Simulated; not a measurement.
LaOF:
```cif
data_F2La2O2
_chemical_formula_sum 'La2 O2 F2'
_space_group_name_H-M_alt 'P 1'
_space_group_IT_number 1
_cell_length_a 7.07944
_cell_length_b 7.07944
_cell_length_c 7.07944
_cell_angle_alpha 32.932
_cell_angle_beta 32.932
_cell_angle_gamma 32.932
loop_
_space_group_symop_operation_xyz
  'x, y, z'
loop_
_atom_site_label
_atom_site_type_symbol
_atom_site_fract_x
_atom_site_fract_y
_atom_site_fract_z
_atom_site_occupancy
La1 La 0.74175 0.74175 0.74175 1
La2 La 0.25825 0.25825 0.25825 1
O1 O 0.62311 0.62311 0.62311 1
O2 O 0.37689 0.37689 0.37689 1
F1 F 0.87102 0.87102 0.87102 1
F2 F 0.12898 0.12898 0.12898 1
```

Relaxed with PBEsol.

Q: Decompose the optical modes at the zone centre into irreducible representations, and say which are infrared and Raman allowed.

A: Point group -3m: Γ_opt = 3A1g + 2A2u + 3Eg + 2Eu. Infrared: A2u, Eu. Raman: A1g, Eg.

Q: Assign frequencies (DFPT, PBEsol (plane waves, PAW); without the LO–TO term).

A: Eg 101, A1g 184, A2u 210, Eu 210, Eg 253, A1g 291, Eu 331, Eg 374, A1g 393, A2u 454 cm⁻¹.

Space group R-3m. The first step of the workflow began from a Materials Project structure, measured or hypothetical; the Crystallography Open Database files this formula in space group No. 166, but the cells were not matched. Its standing as an ambient phase is unchecked. Symmetry was held in the PBEsol relaxation; whether a distortion lowers the energy is not shown. Spin–orbit coupling is left out wherever it is not named.

Potentials: the later of the program's two PAW sets.
